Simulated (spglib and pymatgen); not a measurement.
**SrFeO3 structure problem**

An unreduced description of a crystal follows.

```
SrFeO3
1.0
    4.59125    -1.16944     2.62152
   -0.18007    -1.80913     5.10041
   -1.57678    -1.08693    -3.31544
Fe O Sr
1 3 1
Direct
  0.40809   0.72809   0.44845
  0.40809   0.22809   0.94845
  0.90809   0.72809   0.94845
  0.40809   0.72809   0.94845
  0.90809   0.22809   0.94845
```

Problem. Find the space group, the conventional cell and the occupied Wyckoff positions.

Solution. Cubic, point group m-3m, Pearson symbol cP5, cubic perovskite structure; the primitive cell holds 5 atoms. Sites, in one of the equivalent choices of origin:

Space group Pm-3m (No. 221); a = 3.829 Å, b = 3.829 Å, c = 3.829 Å, α = 90.00°, β = 90.00°, γ = 90.00°

```
atom  site  symmetry       x       y       z
----  ----  --------  ------  ------  ------
Sr      1a      m-3m  0.0000  0.0000  0.0000
Fe      1b      m-3m  0.5000  0.5000  0.5000
O       3c    4/mm.m  0.0000  0.5000  0.5000
```

Coordinates from mp-510624 of the Materials Project (computed, not measured). (spglib and pymatgen; tolerance 0.01 Å.)
